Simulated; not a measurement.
Starting cell, Ta$_{2}$O$_{5}$ (space group C2):

```
Ta2O5
1.0
    5.80835    -4.97818     0.00000
    5.80835     0.00000     0.00000
   -2.54075     0.00000     5.09676
Ta O
4 10
Direct
  0.04168   0.15029   0.29080
  0.54168   0.15029   0.29080
  0.04168   0.76635   0.70920
  0.54168   0.76635   0.70920
  0.20031   0.23082   0.65453
  0.70031   0.23082   0.65453
  0.20031   0.36856   0.34547
  0.70031   0.36856   0.34547
  0.07000   0.10675   0.95252
  0.57000   0.10675   0.95252
  0.07000   0.75325   0.04748
  0.57000   0.75325   0.04748
  0.76701   0.73299   0.50000
  0.26701   0.73299   0.50000
```

The atoms are displaced by Q × the pattern below (from a DFPT mode at Y_2 = (0.5, 0.5, 0.0), largest move 1; Q in Å), at fixed cell. (q is in reciprocal vectors of the primitive cell; the cell shown is doubled to hold the pattern.)

| atom | x | y | z |
|---|---|---|---|
| Ta1 | -0.032 | 0.057 | 0.021 |
| Ta2 | 0.032 | -0.057 | -0.021 |
| Ta3 | -0.032 | -0.057 | 0.021 |
| Ta4 | 0.032 | 0.057 | -0.021 |
| O5 | -0.024 | 0.093 | -0.044 |
| O6 | 0.024 | -0.093 | 0.044 |
| O7 | -0.024 | -0.093 | -0.044 |
| O8 | 0.024 | 0.093 | 0.044 |
| O9 | -0.186 | -0.979 | -0.084 |
| O10 | 0.186 | 0.979 | 0.084 |
| O11 | -0.186 | 0.979 | -0.084 |
| O12 | 0.186 | -0.979 | 0.084 |
| O13 | -0.259 | 0.000 | 0.389 |
| O14 | 0.259 | 0.000 | -0.389 |

Computed with LDA (plane waves to 420 eV, PAW, scalar-relativistic). k mesh 9×9×7 (Γ-centred), Fermi-Dirac smearing 0.05 eV. E stands for the smeared free energy. Spin-orbit coupling is left out, though Ta is heavy. Ta2O5 is run without spin polarisation. Ta2O5 was relaxed with its symmetry unable to fall. This structure of Ta2O5 comes from the Materials Project and wasn't matched to a measured cell, so whether it has been observed is unchecked. ΔE is measured from the undisplaced structure.

| Q (Å) | ΔE (meV/cell) |
|---|---|
| -0.660 | 284 |
| -0.550 | -168 |
| -0.440 | -347 |
| -0.330 | withheld |
| -0.220 | -194 |
| -0.110 | -57 |
| 0.000 | 0 |
| 0.110 | -57 |
| 0.220 | -194 |
| 0.330 | withheld |
| 0.440 | -347 |
| 0.550 | -168 |
| 0.660 | 284 |

Task: Fit an even polynomial form (powers 2, 4, 6) to the given rows and predict ΔE at Q = 0.330.

Result: Least squares on the 11 given rows: ΔE = (-4727)·Q² + (17190)·Q⁴ + (-11110)·Q⁶, in meV/cell with Q in Å; root-mean-square residual 3.2 meV/cell. At 0.330 the fit gives -325 meV/cell; the calculation gives -324 meV/cell, so the interpolation is off by -1 (-0.3 %). The quadratic term alone would give -515 meV/cell: it is negative, as the undisplaced cell is unstable along this move.

(A displaced cell: forces are minus the slopes of the energy, force constants its curvatures, and phonons follow from these.)
